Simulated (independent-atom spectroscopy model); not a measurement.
**Angle-resolved photoemission from 2.5 nm AlN on SrTiO₃**

Model calculation of the angle-resolved photoelectron peak ratio of a uniform film on a substrate, with effective attenuation lengths from TPP-2M inelastic mean free paths (nominal band gaps) corrected for elastic scattering by the single-scattering albedo, Dirac-Hartree-Slater cross sections, magic-angle geometry in the dipole approximation. Angles are from the surface normal. Film AlN (3.11 g/cm³) on SrTiO₃ (5.12 g/cm³), photon energy 1486.7 eV, peaks N 1s (film) and O 1s (substrate).

Attenuation lengths: 2.29 nm for the film peak in the film, 2.05 nm for the substrate peak in the film and 1.58 nm in the substrate.

The ratio is R = R∞·[1 − exp(−d/(L_f cos θ))]/exp(−d/(L_s cos θ)), with L_f and L_s the first two lengths and R∞ = 0.8082 the ratio of the bulk signals, which holds the third.

| emission angle (°) | film/substrate ratio |
| --- | --- |
| 0 | 1.82 |
| 10 | 1.87 |
| 20 | 2.03 |
| 30 | 2.37 |
| 40 | 3.01 |
| 45 | 3.56 |
| 50 | 4.40 |
| 55 | 5.76 |
